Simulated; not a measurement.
**Two runs on ZrHg**

The cell is COD entry 1522699, as deposited and not checked against the literature; nothing was relaxed. The listed cell was then made from it by scaling, straining or moving an atom.

First run: DFT, PBEsol, all-electron LAPW, scalar-relativistic.

Command: `dft run input.yaml --threads 1 --pin off --max-ram 2048MiB --backend cpu --events-out ev --progress --plain --runs-dir out` The run took 33 s on 1 thread of Intel(R) Xeon(R) 6975P-C (Granite Rapids), with other jobs on the host, peak memory 0.72 GiB.

```yaml
crystal:
  lattice:
    - [3.1884126438, 0.0, 0.0]
    - [0.0, 3.1884126438, 0.0]
    - [0.0, 0.0, 4.2248747139]
  atoms:
    - { symbol: Zr, position: [0.5, 0.5, 0.5] }
    - { symbol: Hg, position: [0.0, 0.0, 0.0] }
kpoints:
  mp_grid: { grid: [13, 13, 10] }
scf:
  occupations: { method: fermi_dirac, width: 0.03 }
hamiltonian:
  xc: pbesol
  pseudopotentials: { kind: all_electron, lapw: { basis_error: 0.0005 } }
output:
  forces: true
  stress: true
  eigenvalues: true
```

Result: converged; pressure -4.73 GPa; no gap on the k mesh; 10 SCF iterations.

Spin–orbit coupling is left out, though it moves levels of the heavy atoms by tenths of an eV or more.

A second run of a changed input logged this at its end:

```
Error: YAML parse error: `scf.occupations.method` is required: fixed only where the cell keeps a band gap throughout the run, explicit beside scf.occupations.values (under evaluate: without them), else a smearing such as fermi_dirac (scf.occupations.width is optional; its entry in the input reference gives the default)
```

Task: What was wrong with the input?

Result: No occupation method, by this change (others could give a like log):
```diff
@@ -10,5 +10,5 @@
   mp_grid: { grid: [13, 13, 10] }
 scf:
-  occupations: { method: fermi_dirac, width: 0.03 }
+  max_iter: 80
 hamiltonian:
   xc: pbesol
```
